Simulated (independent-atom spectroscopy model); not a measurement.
Simulated: angle-resolved photoelectron peak ratio of a uniform film on a substrate, with effective attenuation lengths from TPP-2M inelastic mean free paths (nominal band gaps) corrected for elastic scattering by the single-scattering albedo, Dirac-Hartree-Slater cross sections, magic-angle geometry in the dipole approximation. Angles are from the surface normal. Film LiF (2.56 g/cm³) on InP (4.81 g/cm³), photon energy 9251.7 eV, peaks F 1s (film) and In 2p3/2 (substrate).

Attenuation lengths: 23.0 nm for the film peak in the film, 15.7 nm for the substrate peak in the film and 8.48 nm in the substrate.

Problem. The model is R = R∞·[1 − exp(−d/(L_f cos θ))]/exp(−d/(L_s cos θ)), with L_f and L_s the lengths of the film and substrate peaks in the film, and R∞ = 0.2186 the ratio of the two bulk signals. How thick is the film?

```tsv
emission angle (°)	film/substrate ratio
0	0.304
10	0.312
20	0.338
30	0.391
40	0.493
45	0.578
50	0.705
55	0.908
```

Solution. d = 16 nm. At normal emission 1 − exp(−d/L_f) = 0.501 and exp(−d/L_s) = 0.361, which gives R ≈ 0.304.
